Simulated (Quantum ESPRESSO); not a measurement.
Quadrupole interaction in CaZrF6 (changed cell)

```
CaZrF6
1.0
    0.00000     4.24701     4.31103
    4.24701     0.00000     4.31103
    4.24701     4.24701     0.00000
Ca Zr F
1 1 6
Cartesian
  4.24701   4.24701   4.31103
  0.00000   0.00000   0.00000
  2.01469   4.24701   4.31103
  6.47932   4.24701   4.31103
  4.24701   2.01469   4.31103
  4.24701   6.47932   4.31103
  4.24701   4.24701   2.02597
  4.24701   4.24701   6.59610
```
The cell was made here from a computed Materials Project entry: strained by +1 % along the cube axis and by -0.5 % across it, atoms relaxed (PBE without dispersion, pw.x of a modified build of Quantum ESPRESSO, symmetry kept). The parent is CaZrF6 in Fm-3m; whether this form has been observed was not checked. Stability against distortions was not tested. The run has no spin polarisation.

Computed: field gradients by the PAW reconstruction of the field gradient on a scalar-relativistic PBE ground state (Quantum ESPRESSO, JTH datasets), 22.5 Ha, k-mesh 5×5×5 through Γ.

```json
[
 {"site": "Ca (atom 1)", "site symmetry": "4/mmm", "Vzz (10²¹ V/m²)": "1.02", "η_Q": "0.00", "∣C_Q∣ (MHz)": "1.01 (⁴³Ca)"},
 {"site": "Zr (atom 2)", "site symmetry": "4/mmm", "Vzz (10²¹ V/m²)": "0.81", "η_Q": "0.00", "∣C_Q∣ (MHz)": "3.46 (⁹¹Zr)"},
 {"site": "F1 (atoms 3, 4, 5, 6)", "site symmetry": "m2m", "Vzz (10²¹ V/m²)": "4.08", "η_Q": "0.00", "∣C_Q∣ (MHz)": "–"},
 {"site": "F2 (atoms 7, 8)", "site symmetry": "4mm", "Vzz (10²¹ V/m²)": "4.40", "η_Q": "0.00", "∣C_Q∣ (MHz)": "–"}
]
```

Quadrupole moments taken as inputs (sizes, barn, from the tables of PySCF and pymatgen): ⁴³Ca 0.0408, ⁹¹Zr 0.176.

Principal values are ordered |Vxx| ≤ |Vyy| ≤ |Vzz|, η = (Vxx − Vyy)/Vzz, and C_Q = eQVzz/h is given by its size. Cores are frozen. Against all-electron runs on small test molecules, this scheme's |Vzz| missed by −6 to +4 % (−29 % in KF) on F. Ca, Zr had no test against all-electron runs. The structure is static (0 K, no zero-point motion).
